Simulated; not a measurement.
Input:

Input:
```yaml
crystal:
  lattice:
    - [0.0, 1.8941350749, 1.8941350749]
    - [1.8941350749, 0.0, 1.8941350749]
    - [1.8941350749, 1.8941350749, 0.0]
  atoms:
    - { symbol: Rh, position: [0.0, 0.0, 0.0] }
kpoints:
  mp_grid: { grid: [18, 18, 18] }
  band_path:
    path:
      - [[0.0, 0.0, 0.0], [0.5, 0.0, 0.5], [0.625, 0.25, 0.625]]  # Γ-X-U
      - [[0.375, 0.375, 0.75], [0.0, 0.0, 0.0], [0.5, 0.5, 0.5], [0.5, 0.25, 0.75], [0.5, 0.0, 0.5]]  # K-Γ-L-W-X
    npoints: 18
hamiltonian:
  xc: r2scan
  dispersion: d4
  pseudopotentials: { paw: { folder: ./paw }, kind: paw }
scf:
  n_extra_bands: 8
  convergence: { dr2_threshold: 0.0000000001 }
  occupations: { method: gaussian, width: 0.1 }
checkpoint: { write: metal.run }
output:
  forces: true
  stress: true
  eigenvalues: true
  cutoff_correction: 700 eV
  dos:
    e_range: [-15.0, 12.0]
    de: 0.05
    nscf_kmesh: { grid: [28, 28, 28] }
    projected: { site_lists: { cell: [Rh] } }
```

Output (shortened):

```
Pseudopotential: Rh, paw, valence charge 17
Functional definition: r2SCAN
Crystal: 1 atoms, lattice volume = 13.591 Å³
Basis set: ecut = 500 eV, 331 PW (Γ), exchange–correlation on 80×80×80 points (64 copies of the dense FFT grid, shifted against one another)
Bands: 17, of which v1, the nominal top of the filled ones, is band 9 counted from 1 (8 counted from 0)
Symmetry: 48 space group operations
Space group: Fm-3m (ITA 225), of the structure as read, at distance tolerance 2.4e-5 Å
k-points: 195 of 5832
SCF iter   1: F=—  HF=-6415.927131 eV  |F-HF|=—  |Δ(HF+E_count)|=         —  Δρ=1.00e-1  dr2=1.25e0  dr2_τ=2.68e-2  ethr=3.10e-3  ⟨swp⟩=5.3  Hψ=16989  notcnv=0  defer=78
preconditioner: auto → none
SCF iter   2: F=—  HF=-6415.604258 eV  |F-HF|=—  |Δ(HF+E_count)|=   3.23e-1  Δρ=3.37e-2  dr2=7.50e-2  dr2_τ=5.25e-2  ethr=3.10e-3  ⟨swp⟩=2.9  Hψ=7512  notcnv=0  defer=613
SCF iter   3: F=—  HF=-6415.598459 eV  |F-HF|=—  |Δ(HF+E_count)|=   5.80e-3  Δρ=1.38e-2  dr2=8.04e-3  dr2_τ=1.17e-3  ethr=4.41e-4  ⟨swp⟩=2.3  Hψ=4994  notcnv=0  defer=613
SCF iter   4: F=—  HF=-6415.603086 eV  |F-HF|=—  |Δ(HF+E_count)|=   4.63e-3  Δρ=1.93e-3  dr2=3.28e-4  dr2_τ=3.75e-5  ethr=4.73e-5  ⟨swp⟩=2.2  Hψ=4228  notcnv=0  defer=613
SCF iter   5: F=—  HF=-6415.603036 eV  |F-HF|=—  |Δ(HF+E_count)|=   4.99e-5  Δρ=1.87e-4  dr2=1.45e-6  dr2_τ=4.66e-7  ethr=1.93e-6  ⟨swp⟩=2.7  Hψ=4198  notcnv=0  defer=613
SCF iter   6: F=—  HF=-6415.603037 eV  |F-HF|=—  |Δ(HF+E_count)|=   1.02e-6  Δρ=6.15e-5  dr2=4.09e-7  dr2_τ=5.12e-8  ethr=8.53e-9  ⟨swp⟩=2.1  Hψ=3963  notcnv=0  defer=613
SCF iter   7: F=—  HF=-6415.603037 eV  |F-HF|=—  |Δ(HF+E_count)|=   7.47e-8  Δρ=9.62e-6  dr2=1.04e-8  dr2_τ=5.80e-10  ethr=2.41e-9  ⟨swp⟩=2.6  Hψ=3541  notcnv=0  defer=613
SCF iter   8: F=—  HF=-6415.603037 eV  |F-HF|=—  |Δ(HF+E_count)|=   1.16e-9  Δρ=1.00e-6  dr2=1.20e-10  dr2_τ=3.58e-12  ethr=6.11e-11  ⟨swp⟩=2.1  Hψ=3724  notcnv=0  defer=613
SCF iter   9: F=-6415.603037 eV  HF=-6415.603037 eV  |F-HF|=9.09e-13  |Δ(HF+E_count)|=  1.27e-11  Δρ=3.53e-8  dr2=5.69e-14  dr2_τ=9.62e-15  ethr=1.00e-12  ⟨swp⟩=9.2  Hψ=14484  notcnv=0
SCF 1 converged in 9 iterations: F = -6415.603037 eV  dr2 = 5.69e-14
NSCF: frozen V_eff on 110 k-points
NSCF: frozen V_eff on 624 k-points
SCF converged after 9 iterations
Free energy (F): -6415.603037 eV
Harris-Foulkes:  -6415.603037 eV  (|F-HF|=9.09e-13)
Internal energy: -6415.596336 eV  (E = F + TS)
E sigma→0 (E₀):  -6415.599687 eV
Entropy (-TS):   -0.006701 eV (-6.701 meV/atom)
Estimated correction to a cutoff of 700 eV: -0.001055 eV
Fermi energy:    22.564530 eV
--- Per-component energies (eV) ---
  E_band       = -97.290265
  E_kinetic    = 537.884518
  E_local      = -1458.093309  (includes V_loc(G=0)·N_el)
  E_nonlocal   = 298.816143
  E_hartree    = 542.389522
  E_xc         = -195.403381
  E_vxc        = -284.158559  (∫ρ·V_xc dr)
  E_paw        = -3622.250351  (= ΣΔE_a)
  E_vpaw       = -296.302359  (= ΣTr[D̂ρ^β])
  E_aug_tail   = -0.000071  (compensation charges beyond the density's cutoff)
  E_vtau       = 19.784320  (kinetic-family band-sum trace: ∫τ·v_τ [+ j·A + Jᵃ·Aᵃ] dr)
  E_ewald      = -2518.285590
  E_disp       = -0.283862  (pairwise vdW)
  E_core_change = -0.369956  (= ΣΔE_core)
  E_smearing   = -0.006701  (= −TS)
  E_closure    = 0.000000  (closes the sum)
  Σ components = -6415.603037   (vs F -6415.603037, Δ=0.00e0)
  [band-id]    e_kinetic+e_local+e_nonlocal+2·e_hartree+e_vxc+e_vpaw+e_augmentation_tail+e_vtau = -97.290272   (vs E_band -97.290265, Δ=-6.96e-6)
--- Forces (eV/Å), atoms counted from 1 ---
  atom   1  Rh     0.00000000     0.00000000     0.00000000
  max |Σ_I F_I| component: 0.0 eV/Å
--- Stress (GPa, compression-positive) ---
        0.014867       0.000000       0.000000
        0.000000       0.014867       0.000000
        0.000000       0.000000       0.014867
  P = ⅓ Tr σ = 0.0149 GPa (0.149 kbar)
--- Band table (eV; the first three rows and the last of 195) ---
  k-point 0: bands = ["-58.6328", "-25.2455", "-25.2455", "-25.2455", "14.3266", "19.3305", "19.3305", "19.3305", "21.4638", "21.4638", "39.0380", "44.7228", "44.7228", "44.7228", "51.0440", "56.2640", "56.2640"]
  k-point 1: bands = ["-58.6289", "-25.2707", "-25.2489", "-25.2489", "14.4577", "19.2719", "19.3823", "19.3823", "21.4351", "21.4351", "39.2265", "44.0536", "44.9121", "44.9121", "51.7869", "55.4620", "55.8411"]
  k-point 2: bands = ["-58.6178", "-25.3431", "-25.2586", "-25.2586", "14.8330", "19.1262", "19.5171", "19.5171", "21.3743", "21.3743", "39.7329", "42.6240", "45.4632", "45.4632", "52.3895", "54.6299", "54.6299"]
  k-point 194: bands = ["-58.4614", "-25.8188", "-25.7377", "-25.5506", "17.2155", "18.1046", "19.0811", "21.3283", "23.6248", "31.9588", "33.5227", "34.5881", "35.9515", "48.5483", "49.8337", "53.4860", "58.9341"]
```

Cost: roughly 22 core-seconds on shared cores.

The cell was relaxed with r²SCAN+D4 under the symmetry of its start. No spin polarisation was allowed. The pairwise dispersion correction was not fitted to metals. Scalar-relativistic: spin–orbit coupling is off unless named, which matters more the heavier the elements.

Potentials: the earlier of the program's two PAW sets. The files were generated under PBE; for other functionals the program regenerates the frozen cores, and for LDA and PBEsol the local potential too.

The program is a plane-wave DFT code.
